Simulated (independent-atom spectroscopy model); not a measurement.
**Data sheet for Cs₃V₂Cl₉ from an independent-atom model**

Density 3.257 g/cm³ (from a DFT-relaxed cell); formula mass 820 g/mol; mass fractions Cs 48.6 %, V 12.4 %, Cl 38.9 %.

**Photoelectron survey.** Simulated without chemical shifts from Dirac-Slater cross sections, dipole angular factors and TPP-2M paths; analyser transmission is flat. The TPP-2M gap parameter is set to 0, which shortens the paths if the solid is an insulator. Listed are full shells bound by more than 14 eV, with kinetic energy above 150 eV and area above 1 % of the strongest (a doublet is listed only if both partners pass the cuts on binding and kinetic energy, and then whole if its stronger partner passes 1 %); Auger lines and the 2s levels of N, O and F are left out, and shallow levels are bands in real solids.

Conditions: photon energy 1486.7 eV, 54.7° between source and analyser.

Peaks as binding energy (eV) (assignment, relative intensity): 18.0 (Cl 3s, 3.9), 22.7 (Cs 5s, 1.3), 37.2 (V 3p, 4.6), 66.3 (V 3s, 2.5), 77.5 (Cs 4d5/2, 21.2), 79.8 (Cs 4d3/2, 14.7), 161.3 (Cs 4p3/2, 16.7), 172.4 (Cs 4p1/2, 8.2), 200.0 (Cl 2p3/2, 28.7), 202.0 (Cl 2p1/2, 14.7), 232.3 (Cs 4s, 6.7), 270.0 (Cl 2s, 31.3), 512.1 (V 2p3/2, 21.3), 519.8 (V 2p1/2, 10.9), 626.7 (V 2s, 11.2), 726.6 (Cs 3d5/2, 100.0), 740.5 (Cs 3d3/2, 68.2), 1003.0 (Cs 3p3/2, 35.7), 1071.0 (Cs 3p1/2, 14.9), 1211.0 (Cs 3s, 7.9).

**Photon attenuation.** Computed as the mass-weighted sum of elemental attenuation coefficients from the Elam tables.

| hν (keV) | μ/ρ (cm²/g) | half-value layer (mm) | photo (%) | coherent (%) | incoherent (%) |
| --- | --- | --- | --- | --- | --- |
| 8.048 | 222.2 | 0.00958 | 99.0 | 1.0 | 0.0 |
| 15 | 41.60 | 0.0512 | 96.9 | 2.8 | 0.2 |
| 20 | 18.94 | 0.112 | 95.1 | 4.4 | 0.6 |
| 23.4 | 12.30 | 0.173 | 93.6 | 5.5 | 0.9 |
| 69.8 | 2.884 | 0.738 | 91.3 | 4.3 | 4.4 |
| 100 | 1.149 | 1.85 | 83.6 | 5.8 | 10.6 |
| 150 | 0.4477 | 4.75 | 67.6 | 7.2 | 25.3 |
| 244 | 0.1883 | 11.3 | 40.4 | 6.9 | 52.7 |
| 300 | 0.1444 | 14.7 | 29.6 | 6.1 | 64.3 |

**Electron-excited X-ray lines.** Line intensities are computed for a thin foil, without absorption or detector efficiency. Only a fixed set of main lines is modelled (Kα, Kβ; from Sc Lℓ, Lη, Lα, Lβ1-4,6,15, Lγ1-3; from Gd Mα and Mβ, which are rough), and Siegbahn partners within 80 eV are merged at their weighted mean. Lines under 0.5 % are left out.

Conditions: 200 keV beam, spectrum up to 40 keV.

Peaks as energy (keV) (assignment, relative intensity): 0.446 (V Lℓ, 2.3), 0.454 (V Lη, 0.76), 0.511 (V Lα1,2, 9.1), 0.518 (V Lβ1, 3.2), 0.590 (V Lβ3,4, 0.80), 2.622 (Cl Kα1,2, 100.0), 2.816 (Cl Kβ1,3, 8.1), 3.795 (Cs Lℓ, 1.2), 4.285 (Cs Lα1,2, 32.2), 4.620 (Cs Lβ1, 14.4), 4.690 (Cs Lβ3,4, 5.7), 4.935 (Cs Lβ2,15, 4.9), 4.950 (V Kα1,2, 24.1), 5.281 (Cs Lγ1, 2.2), 5.427 (V Kβ1,3, 3.2), 5.549 (Cs Lγ2,3, 1.3), 30.625 (Cs Kα2, 2.5), 30.973 (Cs Kα1, 4.6), 34.964 (Cs Kβ1,3, 1.3).

**X-ray fluorescence.** Calculated with the Sherman equation for a thick sample under monochromatic light: primary fluorescence only, ideal detector. Only a fixed set of main lines is modelled (Kα, Kβ; from Sc Lℓ, Lη, Lα, Lβ1-4,6,15, Lγ1-3; from Gd Mα and Mβ, which are rough), and Siegbahn partners within 80 eV are merged at their weighted mean. Lines under 1 keV or 0.3 % are left out.

Conditions: 59.54 keV photons, incidence 60°, take-off 40° from the surface.

```
energy (keV)  assignment  relative intensity  depth (μm)
      30.625      Cs Kα2                53.0         220
      30.973      Cs Kα1               100.0         220
      34.964    Cs Kβ1,3                35.6         270
      35.819      Cs Kβ2                 7.7         280
```

The depth is the 1/e sampling depth of each line in this geometry.
